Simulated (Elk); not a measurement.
# Bands of Ce

```
Ce
1.0
     0.00000    2.58060    2.58060
     2.58060    0.00000    2.58060
     2.58060    2.58060    0.00000
Ce
1
Direct
  0.00000 0.00000 0.00000
```

Conventional cell: a = 5.161 Å, b = 5.161 Å, c = 5.161 Å, α = 90.00°, β = 90.00°, γ = 90.00°. Ce (atom 1) is surrounded by 12 Ce at 3.65 Å.

The cell comes from COD entry 9010987, which wasn't checked; take it as a given geometry.

Where the f shell is localised, expect the real compound to differ from this run without U.

Runs of this kind can end on a higher state of the open shell or of the magnetic order, so this needn't be the ground state of the method.

No spin–orbit coupling, which matters for the heavy atoms here.

These are results of Elk 11.2.3 with local patches, DFT, PBE, all-electron APW+lo, Dirac cores, scalar-relativistic bands, not measurements.

Settings: a Γ-centred 10×10×10 k mesh, Fermi–Dirac smearing of 0.0816 eV, R·Kmax = 8 on the mean sphere radius, lmax = 10, spin-polarised from start moments Ce up, ending with a cell moment of 0.70 μB; no run of a second program bears this one out, and levels, gaps and moments can depend on Elk's basis and start.

Points in fractions of the reciprocal vectors of this cell: Γ (0, 0, 0), X (0.5, 0, 0.5), U (0.625, 0.25, 0.625), K (0.375, 0.375, 0.75), L (0.5, 0.5, 0.5), W (0.5, 0.25, 0.75). The path joins them by straight lines in the order Γ–X–U–K–Γ–L–W–X; legs that retrace an earlier one aren't tabulated. Energies are in eV from the Fermi level.

Question: Is there a gap?

Answer: none: bands cross the Fermi level, a metal.

Question: List the levels between -14 and 1 eV at the symmetry points.

Answer: 
Γ spin-up: -3.38, -0.22, 0.17, 0.17 (×2), 0.72, 0.73, 0.73
Γ spin-down: -3.19, 0.24, 0.58 (×2), 0.59, 0.99
X spin-up: -2.07, -1.47, 0.29, 0.32, 0.35, 0.36, 0.43, 0.44 (×2)
X spin-down: -1.92, -1.28, 0.59, 0.62, 0.63, 0.71, 0.86 (×2), 0.93
U spin-up: -1.42, -0.39, 0.22, 0.27, 0.31, 0.37, 0.43, 0.46, 0.53
U spin-down: -1.25, -0.19, 0.53, 0.57, 0.62, 0.64, 0.90, 0.92, 0.93
K spin-up: -1.42, -0.39, 0.22, 0.27, 0.31, 0.37, 0.43, 0.46, 0.54
K spin-down: -1.25, -0.19, 0.53, 0.57, 0.62, 0.65, 0.89, 0.92, 0.93
L spin-up: -1.83, -0.12, 0.26, 0.27, 0.31, 0.52, 0.53, 0.73
L spin-down: -1.63, 0.27, 0.54, 0.56, 0.78, 0.93, 0.93
W spin-up: -0.91, -0.03 (×2), 0.12, 0.35, 0.36, 0.42, 0.56
W spin-down: -0.74, 0.26 (×2), 0.37, 0.67, 0.67, 0.91, 0.97

Time and hardware: the Elk run behind this took 3.7 min (wall time) on one thread (processor not recorded). The command was `OMP_NUM_THREADS=1 elk`.
